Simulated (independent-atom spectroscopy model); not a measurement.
## X-ray reflectivity of Co / PbS / C / Sn / Al₂O₃

Model calculation of the specular X-ray reflectivity by Parratt recursion with Névot-Croce roughness and Henke factors; no beam divergence or background; θ is the grazing angle of incidence, not 2θ. Photon energy 6930.3 eV; layers from the top.

```tsv
layer	density (g/cm³)	thickness (nm)	roughness of its top (nm)
Co	8.57	10	0.41
PbS	6.46	35.1	0.49
C	2.02	2.4	0.66
Sn	6.71	1.9	0.63
Al₂O₃	3.95	substrate	0.33
```

(θ (°), log₁₀ R): (0.070, 0.00), (0.090, 0.00), (0.110, -0.01), (0.130, -0.01), (0.150, -0.01), (0.170, -0.01), (0.190, -0.01), (0.210, -0.01), (0.230, -0.01), (0.250, -0.01), (0.270, -0.02), (0.290, -0.02), (0.310, -0.02), (0.330, -0.03), (0.350, -0.03), (0.370, -0.05), (0.390, -0.08), (0.410, -0.13), (0.430, -0.18), (0.450, -0.27), (0.470, -0.37), (0.490, -0.45), (0.510, -0.57), (0.530, -0.77), (0.550, -0.96), (0.570, -1.06), (0.590, -1.21), (0.610, -1.56), (0.630, -1.94), (0.650, -1.83), (0.670, -1.80), (0.690, -2.09), (0.710, -2.41), (0.730, -1.97), (0.750, -1.75), (0.770, -1.82), (0.790, -2.13), (0.810, -2.20), (0.830, -1.89), (0.850, -1.76), (0.870, -1.87), (0.890, -2.24), (0.910, -2.52), (0.930, -2.19), (0.950, -2.02), (0.970, -2.13), (0.990, -2.59), (1.010, -3.40), (1.030, -2.69), (1.050, -2.42)

The reflectivity stays below one half from 0.47° on. Away from its ends the grid shows 5 minima deeper than 0.02 in log₁₀ R, and log₁₀ R is -2.4 at 1.05°.
